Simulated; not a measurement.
TiO2:
Space group P4₂/mnm (No. 136); a = b = 4.597 Å, c = 2.954 Å, α = β = γ = 90.00°

```json
[
 {"atom": "Ti", "site": "2a", "symmetry": "m.mm", "x": "0.0000", "y": "0.0000", "z": "0.0000"},
 {"atom": "O", "site": "4f", "symmetry": "m.2m", "x": "0.3046", "y": "0.3046", "z": "0.0000"}
]
```

Relaxed at zero pressure with r²SCAN (plane waves, PAW).

The volume is raised by 9 % and shape and atoms relax at that volume. What pressure results, and how do the axes share the change?

-15.4 GPa; a 3.8 %, b 3.8 %, c 1.2 %; the energy rises by 50 meV/atom.

The gap sampled on the k-mesh is 2.22 eV before. And after?

2.22 eV.

Give the new structure.


Space group P4₂/mnm (No. 136); a = 4.770 Å, b = 4.770 Å, c = 2.989 Å, α = 90.00°, β = 90.00°, γ = 90.00°

```tsv
atom	site	symmetry	x	y	z
Ti	2a	m.mm	0.0000	0.0000	0.0000
O	4f	m.2m	0.3091	0.3091	0.0000
```

The phase is kept; no other phase was compared at this pressure.

Space group P4_2/mnm (rutile). The r²SCAN relaxation kept the symmetry of its start. No spin polarisation was allowed.

Potentials: the later of the program's two PAW sets.
